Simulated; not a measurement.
Starting cell, TiRu (CsCl type):

```
CELL_PARAMETERS angstrom
      6.04196     0.00000     0.00000
      3.02098     3.02098     0.00000
      0.00000     0.00000     3.02098
ATOMIC_POSITIONS crystal
  Ti 0.00000 0.00000 0.00000
  Ti 0.50000 0.00000 0.00000
  Ru 0.00000 0.50000 0.50000
  Ru 0.50000 0.50000 0.50000
```

The atoms are displaced by Q × the pattern below (from a DFPT mode at M = (0.5, 0.5, 0.0), largest move 1; Q in Å), at fixed cell. It is one choice among 2 degenerate patterns. (q is in reciprocal vectors of the primitive cell; the cell shown is doubled to hold the pattern.)

| atom | x | y | z |
|---|---|---|---|
| Ti1 | 0.000 | 1.000 | 0.000 |
| Ti2 | 0.000 | -1.000 | 0.000 |
| Ru3 | -0.285 | 0.000 | 0.000 |
| Ru4 | 0.285 | 0.000 | 0.000 |

Calculation: LDA (plane waves to 420 eV, PAW, scalar-relativistic). k mesh 15×15×15 (Γ-centred), Fermi-Dirac smearing 0.05 eV. E stands for the smeared free energy. With partly filled bands, energies and forces of such displacements shift with the k mesh and the smearing. TiRu is run without spin polarisation. TiRu was relaxed with its symmetry unable to fall. The zero of ΔE is the undisplaced structure.

```json
[
 {"Q (Å)": "-0.180", "ΔE (eV/cell)": "[?]"},
 {"Q (Å)": "-0.150", "ΔE (eV/cell)": "0.432"},
 {"Q (Å)": "-0.120", "ΔE (eV/cell)": "0.273"},
 {"Q (Å)": "-0.090", "ΔE (eV/cell)": "0.152"},
 {"Q (Å)": "-0.060", "ΔE (eV/cell)": "0.067"},
 {"Q (Å)": "-0.030", "ΔE (eV/cell)": "[?]"},
 {"Q (Å)": "0.000", "ΔE (eV/cell)": "0.000"},
 {"Q (Å)": "0.030", "ΔE (eV/cell)": "[?]"},
 {"Q (Å)": "0.060", "ΔE (eV/cell)": "0.067"},
 {"Q (Å)": "0.090", "ΔE (eV/cell)": "0.152"},
 {"Q (Å)": "0.120", "ΔE (eV/cell)": "0.273"},
 {"Q (Å)": "0.150", "ΔE (eV/cell)": "0.432"},
 {"Q (Å)": "0.180", "ΔE (eV/cell)": "[?]"}
]
```

Problem. Fill in the missing entries.

Solution. 
- -0.180, ΔE (eV/cell): 0.631
- -0.030, ΔE (eV/cell): 0.017
- 0.030, ΔE (eV/cell): 0.017
- 0.180, ΔE (eV/cell): 0.631

(For displaced atoms, the force is minus the slope of the energy, and its curvature is a force constant, which sets phonon frequencies.)
